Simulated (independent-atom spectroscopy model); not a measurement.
Electron-excited X-ray lines of Ba₅Ti₄MoO₁₅

Material: Ba₅Ti₄MoO₁₅, density 6.029 g/cm³ (from a DFT-relaxed cell). Calculated thin-foil intensities (RBEB ionisation, xraylib yields and rates) for an ideal detector. Only a fixed set of main lines is modelled (Kα, Kβ; from Sc Lℓ, Lη, Lα, Lβ1-4,6,15, Lγ1-3; from Gd Mα and Mβ, which are rough), and Siegbahn partners within 80 eV are merged at their weighted mean. Lines under 0.5 % are left out.

Conditions: 100 keV beam, spectrum up to 20 keV.

| energy (keV) | assignment | relative intensity |
| --- | --- | --- |
| 0.395 | Ti Lℓ | 4.9 |
| 0.401 | Ti Lη | 1.7 |
| 0.452 | Ti Lα1,2 | 11.9 |
| 0.458 | Ti Lβ1 | 4.4 |
| 0.525 | O Kα1,2 | 100.0 |
| 0.529 | Ti Lβ3,4 | 1.6 |
| 2.016 | Mo Lℓ | 0.51 |
| 2.293 | Mo Lα1,2 | 13.4 |
| 2.395 | Mo Lβ1 | 4.8 |
| 2.467 | Mo Lβ3,4 | 1.1 |
| 3.954 | Ba Lℓ | 2.1 |
| 4.331 | Ba Lη | 0.66 |
| 4.465 | Ba Lα1,2 | 54.1 |
| 4.509 | Ti Kα1,2 | 48.9 |
| 4.827 | Ba Lβ1 | 23.9 |
| 4.897 | Ba Lβ3,4 | 9.4 |
| 4.932 | Ti Kβ1,3 | 6.4 |
| 5.157 | Ba Lβ2,15 | 8.5 |
| 5.531 | Ba Lγ1 | 3.9 |
| 5.804 | Ba Lγ2,3 | 2.2 |
| 17.374 | Mo Kα2 | 1.6 |
| 17.479 | Mo Kα1 | 3.0 |
| 19.601 | Mo Kβ1,3 | 0.77 |
